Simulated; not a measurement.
Input file for the program:

Input:
```yaml
crystal:
  lattice:
    - [0.0, 4.8295199444, 4.9756066715]
    - [2.8463919919, 0.0, 4.9756066715]
    - [2.8463919919, 4.8295199444, 0.0]
  atoms:
    - { symbol: Zr, position: [0.5, 0.5, 0.5] }
    - { symbol: Zr, position: [0.75, 0.75, 0.75] }
    - { symbol: Sn, position: [0.0809162257, 0.4190837743, 0.0809162257] }
    - { symbol: Sn, position: [0.4190837743, 0.0809162257, 0.4190837743] }
    - { symbol: Sn, position: [0.1690837743, 0.8309162257, 0.1690837743] }
    - { symbol: Sn, position: [0.8309162257, 0.1690837743, 0.8309162257] }
kpoints:
  mp_grid: { grid: [9, 9, 9] }
  band_path:
    path:
      - [[0.0, 0.0, 0.0], [0.5, 0.0, 0.5], [1.0, 0.5, 0.5], [0.5, 0.5, 0.0], [0.0, 0.0, 0.0], [0.0, 0.4186561673, 0.4186561673]]  # Γ-Y-T-Z-Γ-Σ_0
      - [[1.0, 0.5813438327, 0.5813438327], [1.0, 0.5, 0.5]]  # U_0-T
      - [[0.5, 0.0, 0.5], [0.5, 0.2449754939, 0.7449754939]]  # Y-C_0
      - [[0.5, 0.7550245061, 0.2550245061], [0.5, 0.5, 0.0]]  # A_0-Z
      - [[0.0, 0.0, 0.0], [0.5, 0.5, 0.5]]  # Γ-L
    npoints: 12
hamiltonian:
  xc: r2scan
  pseudopotentials: { kind: paw }
scf:
  n_extra_bands: 12
  convergence: { dr2_threshold: 0.0000000001 }
  occupations: { method: gaussian, width: 0.1 }
checkpoint: { write: metal.run }
output:
  forces: true
  stress: true
  eigenvalues: true
  cutoff_correction: 700 eV
  dos:
    e_range: [-15.0, 12.0]
    de: 0.05
    nscf_kmesh: { grid: [14, 14, 14] }
    projected: { site_lists: { cell: [Sn, Zr] } }
```

Output (shortened):

```
Pseudopotential: Zr, paw, valence charge 12
Pseudopotential: Sn, paw, valence charge 14
Functional definition: r2SCAN
Crystal: 6 atoms, lattice volume = 136.796 Å³
Basis set: ecut = 500 eV, 3517 PW (Γ), exchange–correlation on 216×180×180 points (64 copies of the dense FFT grid, shifted against one another)
Bands: 52, of which v1, the nominal top of the filled ones, is band 40 counted from 1 (39 counted from 0)
Symmetry: 8 space group operations
Space group: Fddd (ITA 70), of the structure as read, at distance tolerance 5.2e-5 Å
k-points: 125 of 729
SCF iter   1: F=—  HF=-32547.149883 eV  |F-HF|=—  |Δ(HF+E_count)|=         —  Δρ=6.61e-3  dr2=6.01e-2  dr2_τ=1.74e-2  ethr=1.77e-3  ⟨swp⟩=6.8  Hψ=26024  notcnv=0  defer=79
preconditioner: auto → Kerker (q_TF=auto, 2.495 Å⁻¹)
SCF iter   2: F=—  HF=-32547.248644 eV  |F-HF|=—  |Δ(HF+E_count)|=   9.88e-2  Δρ=3.82e-3  dr2=1.92e-2  dr2_τ=5.37e-4  ethr=7.52e-5  ⟨swp⟩=2.0  Hψ=13435  notcnv=0  defer=565
SCF iter   3: F=—  HF=-32547.249405 eV  |F-HF|=—  |Δ(HF+E_count)|=   7.61e-4  Δρ=6.65e-4  dr2=5.97e-4  dr2_τ=1.04e-4  ethr=2.41e-5  ⟨swp⟩=2.0  Hψ=10710  notcnv=0  defer=565
SCF iter   4: F=—  HF=-32547.249670 eV  |F-HF|=—  |Δ(HF+E_count)|=   2.64e-4  Δρ=2.61e-4  dr2=9.98e-5  dr2_τ=8.27e-6  ethr=7.47e-7  ⟨swp⟩=2.3  Hψ=8684  notcnv=0  defer=565
SCF iter   5: F=—  HF=-32547.249720 eV  |F-HF|=—  |Δ(HF+E_count)|=   4.98e-5  Δρ=7.06e-5  dr2=9.09e-6  dr2_τ=1.38e-7  ethr=1.25e-7  ⟨swp⟩=2.0  Hψ=10084  notcnv=0  defer=565
SCF iter   6: F=—  HF=-32547.249724 eV  |F-HF|=—  |Δ(HF+E_count)|=   4.42e-6  Δρ=1.63e-5  dr2=6.70e-7  dr2_τ=2.19e-8  ethr=1.14e-8  ⟨swp⟩=2.0  Hψ=10686  notcnv=0  defer=565
SCF iter   7: F=—  HF=-32547.249739 eV  |F-HF|=—  |Δ(HF+E_count)|=   1.54e-5  Δρ=4.66e-6  dr2=3.69e-8  dr2_τ=1.22e-9  ethr=8.38e-10  ⟨swp⟩=2.4  Hψ=11142  notcnv=0  defer=565
SCF iter   8: F=—  HF=-32547.249739 eV  |F-HF|=—  |Δ(HF+E_count)|=   2.48e-8  Δρ=1.20e-6  dr2=3.24e-9  dr2_τ=1.62e-10  ethr=4.61e-11  ⟨swp⟩=2.0  Hψ=10004  notcnv=0  defer=565
SCF iter  10: F=-32547.249739 eV  HF=-32547.249739 eV  |F-HF|=1.09e-11  |Δ(HF+E_count)|=  1.78e-10  Δρ=1.35e-7  dr2=2.93e-11  dr2_τ=1.65e-12  ethr=1.00e-12  ⟨swp⟩=11.0  Hψ=26259  notcnv=0
SCF 1 converged in 10 iterations: F = -32547.249739 eV  dr2 = 2.93e-11
NSCF: frozen V_eff on 113 k-points
NSCF: frozen V_eff on 428 k-points
SCF converged after 10 iterations
Free energy (F): -32547.249739 eV
Harris-Foulkes:  -32547.249739 eV  (|F-HF|=1.09e-11)
Internal energy: -32547.239178 eV  (E = F + TS)
E sigma→0 (E₀):  -32547.244459 eV
Entropy (-TS):   -0.010561 eV (-1.760 meV/atom)
Estimated correction to a cutoff of 700 eV: -0.006072 eV
Fermi energy:    13.662508 eV
--- Per-component energies (eV) ---
  E_band       = -424.941056
  E_kinetic    = 1415.368591
  E_local      = -4097.068711  (includes V_loc(G=0)·N_el)
  E_nonlocal   = 29.497582
  E_hartree    = 2323.409652
  E_xc         = -1810.986997
  E_vxc        = -842.214847  (∫ρ·V_xc dr)
  E_paw        = -22586.270385  (= ΣΔE_a)
  E_vpaw       = -1628.816073  (= ΣTr[D̂ρ^β])
  E_aug_tail   = 0.000019  (compensation charges beyond the density's cutoff)
  E_vtau       = 51.473295  (kinetic-family band-sum trace: ∫τ·v_τ [+ j·A + Jᵃ·Aᵃ] dr)
  E_ewald      = -7823.800725
  E_core_change = 2.611796  (= ΣΔE_core)
  E_smearing   = -0.010561  (= −TS)
  E_closure    = 0.000000  (closes the sum)
  Σ components = -32547.249739   (vs F -32547.249739, Δ=0.00e0)
  [band-id]    e_kinetic+e_local+e_nonlocal+2·e_hartree+e_vxc+e_vpaw+e_augmentation_tail+e_vtau = -424.940840   (vs E_band -424.941056, Δ=2.16e-4)
--- Forces (eV/Å), atoms counted from 1 ---
  atom   1  Zr     0.00000000     0.00000000     0.00000000
  atom   2  Zr     0.00000000     0.00000000     0.00000000
  atom   3  Sn     0.00000000     0.00088037     0.00000000
  atom   4  Sn     0.00000000    -0.00088037     0.00000000
  atom   5  Sn     0.00000000    -0.00088037     0.00000000
  atom   6  Sn     0.00000000     0.00088037     0.00000000
  max |Σ_I F_I| component: 0.00e0 eV/Å
--- Stress (GPa, compression-positive) ---
        0.000179       0.000000       0.000000
        0.000000       0.004649       0.000000
        0.000000       0.000000       0.001807
  P = ⅓ Tr σ = 0.0022 GPa (0.022 kbar)
--- Band table (eV; the first three rows and the last of 125) ---
  k-point 0: bands = ["-37.0957", "-37.0811", "-14.5164", "-14.4934", "-14.4702", "-14.4543", "-14.4177", "-14.4008", "-8.5091", "-8.4656", "-8.4290", "-8.3726", "-8.3424", "-8.3401", "-8.3377", "-8.3110", "-8.3108", "-8.2934", "-8.2885", "-8.2588", …
  k-point 1: bands = ["-37.0953", "-37.0814", "-14.5168", "-14.4929", "-14.4714", "-14.4538", "-14.4189", "-14.4010", "-8.5086", "-8.4698", "-8.4243", "-8.3660", "-8.3634", "-8.3472", "-8.3234", "-8.3193", "-8.3087", "-8.2967", "-8.2875", "-8.2598", …
  k-point 2: bands = ["-37.0944", "-37.0823", "-14.5179", "-14.4921", "-14.4750", "-14.4518", "-14.4220", "-14.4013", "-8.5059", "-8.4764", "-8.4177", "-8.3881", "-8.3660", "-8.3549", "-8.3287", "-8.3201", "-8.3100", "-8.2959", "-8.2780", "-8.2617", …
  k-point 124: bands = ["-37.0884", "-37.0880", "-14.4996", "-14.4915", "-14.4810", "-14.4734", "-14.4192", "-14.4189", "-8.4936", "-8.4920", "-8.4162", "-8.4130", "-8.3498", "-8.3457", "-8.3167", "-8.3116", "-8.2960", "-8.2906", "-8.2729", "-8.2610", …
```

Cost: roughly 7 core-minutes on shared cores.

The first step of the workflow began from a Materials Project structure, measured or hypothetical; the Crystallography Open Database copy checked does not list it. Whether it is the stable phase at ambient conditions was not checked. The r²SCAN relaxation kept the symmetry of its start; its stability against distortions is not shown here. The run is not spin-polarised. Spin–orbit coupling is left out wherever it is not named.

Potentials: the later of the program's two PAW sets.

The program is a plane-wave DFT code.
